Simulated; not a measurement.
Si3N4:
```
Si3N4
1.0
    0.00000     3.87163     3.87163
    3.87163     0.00000     3.87163
    3.87163     3.87163     0.00000
Si N
6 8
Direct
  0.62500   0.62500   0.12500
  0.62500   0.12500   0.62500
  0.62500   0.62500   0.62500
  0.12500   0.62500   0.62500
  0.25000   0.25000   0.25000
  0.00000   0.00000   0.00000
  0.86755   0.86755   0.86755
  0.85265   0.38245   0.38245
  0.86755   0.86755   0.39735
  0.38245   0.85265   0.38245
  0.39735   0.86755   0.86755
  0.38245   0.38245   0.38245
  0.86755   0.39735   0.86755
  0.38245   0.38245   0.85265
```

x, y and z are the axes in which the lattice vectors are written.

**Question.** Give the high-frequency dielectric tensor and the Born effective charge tensors of the independent atoms from DFPT, PBEsol (plane waves, PAW).

**Answer.** 
ε∞:
```
5.31  0.00  0.00
0.00  5.31  0.00
0.00  0.00  5.31
```
Z* of atom 1 (Si), rows: field, columns: displacement, in e:
```
 3.67   0.16  -0.16
 0.16   3.67  -0.16
-0.16  -0.16   3.67
```
Z* of atom 5 (Si), rows: field, columns: displacement, in e:
```
3.60  0.00  0.00
0.00  3.60  0.00
0.00  0.00  3.60
```
Z* of atom 7 (N), rows: field, columns: displacement, in e:
```
-2.73  -0.23  -0.23
-0.23  -2.73  -0.23
-0.23  -0.23  -2.73
```

Space group Fd-3m. The cell was relaxed with PBEsol under the symmetry of its start.

Potentials: the earlier of the program's two PAW sets. The files were generated under PBE; for other functionals the program regenerates the frozen cores, and for LDA and PBEsol the local potential too.
